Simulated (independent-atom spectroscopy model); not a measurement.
## Cd₄OF₆: electron backscattering and penetration

Material: Cd₄OF₆, density 6.269 g/cm³ (from a DFT-relaxed cell). Monte Carlo simulation with 6000 electron tracks, free-atom Dirac elastic cross sections and the Joy-Luo stopping power; no straggling, secondaries or channelling.

Beam tilt 45° from the normal.

```
beam (keV)  backscatter coefficient  mean exit energy / beam energy  depth holding 99 % of tracks (nm)  median deposition depth (nm)  radius holding 90 % of exits (nm)
         2                     0.39                            0.70                                 40                            10                                 23
        20                     0.45                            0.75                               1400                           390                                830
        30                     0.45                            0.75                               2800                           780                               1700
```

Run: 1.3 s of CPU time on 1 thread of Intel(R) Xeon(R) Processor @ 2.60GHz (shared host), peak memory 0.87 GiB.
